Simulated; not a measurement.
Polymorphs of Mo$_{2}$N, each relaxed with DFT-LDA with PAW potentials:

A: R-3m
a = b = 2.8593 Å, c = 14.6891 Å, α = β = 90.00°, γ = 120.00°

```tsv
atom	site	symmetry	x	y	z
Mo	6c	3m	0.0000	0.0000	0.2433
N	3a	-3m	0.0000	0.0000	0.0000
```

B: anti-anatase (I4_1/amd)
a = b = 4.191 Å, c = 7.907 Å, α = β = γ = 90.00°

```tsv
atom	site	symmetry	x	y	z
Mo	8e	2mm.	0.0000	0.0000	0.2392
N	4b	-4m2	0.0000	0.0000	0.5000
```

Question: Order them by energy per atom at 0 K (lowest first) at the level LDA.

Answer: B (+0 meV/atom), A (+40 meV/atom)

Standing as an ambient phase not checked: A; B. All cells were relaxed under the symmetry of their starts (and spin orders); stability against distortions was not tested throughout. Rows with no word on spin ran without spin polarisation. Spin–orbit coupling is left out wherever it is not named.

Energies hold the estimated change up to a 700 eV cutoff; steps of a few meV lie near the error of the meshes.

Potentials: the earlier of the program's two PAW sets. The files were generated under PBE; for other functionals the program regenerates the frozen cores, and for LDA and PBEsol the local potential too.
